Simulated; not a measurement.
Cs₂InAgBr₆ in space group Fm-3m (No. 225; Cs on 8c, In on 4a, Ag on 4b, Br on 24e) under volume change, plane-wave PAW r²SCAN, shape and atoms relaxed at each volume.

```csv
V (Å³/atom),E − E(relaxed) (meV/atom),P (GPa),gap on the k-mesh (eV)
30.841,27.7,3.23,0.63
31.858,11.4,1.94,0.67
32.875,2.6,0.87,0.72
33.892,0.0,-0.01,0.76
34.908,2.4,-0.71,0.82
35.925,8.9,-1.31,0.87
36.942,18.7,-1.76,0.94
```

Task: What does a third-order Birch–Murnaghan fit give for V₀, B₀ and B′?

Result: V₀ = 33.88 Å³/atom, B₀ = 26.2 GPa, B′ = 5.7.

Task: How does the gap respond to pressure near equilibrium?

Result: dE_g/d ln V ≈ 1.7 eV, so dE_g/dP = −(dE_g/d ln V)/B₀ ≈ -64 meV/GPa (for the gap sampled on this mesh).

The workflow started from a Materials Project entry (that database holds measured and hypothetical structures alike); the Crystallography Open Database copy checked does not list it. Whether it is the stable phase at ambient conditions was not checked. The cell was relaxed with r²SCAN under the symmetry of its start; whether a distortion lowers the energy is not shown. No spin polarisation was allowed. Scalar-relativistic: spin–orbit coupling is off unless named, which matters more the heavier the elements.

Potentials: the later of the program's two PAW sets.
